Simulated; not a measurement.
In LDA in a plane-wave PAW code, In2Au in the fluorite or antifluorite type structure (Fm-3m) relaxes to a = 6.464 Å. Au has 8 nearest neighbours from 2.80 Å (cubic). Its formation energy from the elements is -0.27 eV/atom, with no fitted shifts.

Electronic character: metallic (no gap).

The bulk modulus is 78.6 GPa. The relaxed-ion elastic constants in GPa are C11 = 103, C12 = 65.0, C44 = 27.2. The elastic constants imply a Debye temperature near 178 K. The highest mode at Γ lies at 127 cm⁻¹.

The workflow started from a Materials Project entry (that database holds measured and hypothetical structures alike); the Crystallography Open Database files this formula in space group No. 225, but the cells were not matched. Its standing as an ambient phase is unchecked. The cell was relaxed with LDA under the symmetry of its start; of distortions, only those at the zone centre were tested. As this level gives no gap, shear constants depend on the k-mesh and smearing (Fermi–Dirac, 0.1 eV here). As this level gives no gap, phonon frequencies hold no LO–TO term and depend on the k-mesh and smearing (Fermi–Dirac, 0.1 eV here). The references are the lowest solids computed at this level, not always the standard phases. Spin–orbit coupling is left out wherever it is not named.

Potentials: the later of the program's two PAW sets.
